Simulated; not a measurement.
SnS (rock salt)

```
SnS
1.0
    0.00000     5.69341     5.69341
    2.84671     0.00000     2.84671
    2.84671     2.84671     0.00000
Sn S
2 2
Cartesian
  2.84671   2.84671   2.84671
  2.84671   5.69341   5.69341
  0.00000   0.00000   0.00000
  2.84671   2.84671   5.69341
```

A phonon eigenvector at L = (0.5, 0.0, 0.0) is frozen into this cell: atom i moves by Q times the vector below, so Q is the largest atomic displacement, in Å. The cell is held. (q is in reciprocal vectors of the primitive cell; the cell shown is doubled to hold the pattern.)

```csv
atom,x,y,z
Sn1,-0.577,0.577,0.577
Sn2,0.577,-0.577,-0.577
```

Atoms not listed stay in place.

These are LDA (plane waves to 420 eV, PAW, scalar-relativistic) values and carry that method's errors. k mesh 5×10×10 (Γ-centred), Fermi-Dirac smearing 0.05 eV. Energies are smeared free energies. As the smearing reaches across the gap at some points, energies and forces of such displacements shift with the k mesh and the smearing. SnS was relaxed with its symmetry unable to fall. This is one of several known forms of SnS; the measured ambient cells at hand have space group No. 62. The zero of ΔE is the undisplaced structure. The last digit holds for this mesh only.

| Q (Å) | ΔE (meV/cell) |
|---|---|
| -0.2800 | 700.7 |
| -0.2333 | 491.7 |
| -0.1867 | 317.5 |
| -0.1400 | withheld |
| -0.0933 | 80.3 |
| -0.0467 | 20.1 |
| 0.0000 | 0.0 |
| 0.0467 | 20.1 |
| 0.0933 | 80.3 |
| 0.1400 | withheld |
| 0.1867 | 317.5 |
| 0.2333 | 491.7 |
| 0.2800 | 700.7 |

Task: Fit an even polynomial form (powers 2, 4) to the given rows and predict ΔE at Q = -0.1400.

Result: Least squares on the 11 given rows: ΔE = (9249)·Q² + (-3975)·Q⁴, in meV/cell with Q in Å; root-mean-square residual 0.06 meV/cell. At -0.1400 the fit gives 179.8 meV/cell; the calculation gives 179.8 meV/cell, the same to the digits shown. The quadratic term alone would give 181.3 meV/cell.

(A displaced cell: forces are minus the slopes of the energy, force constants its curvatures, and phonons follow from these.)
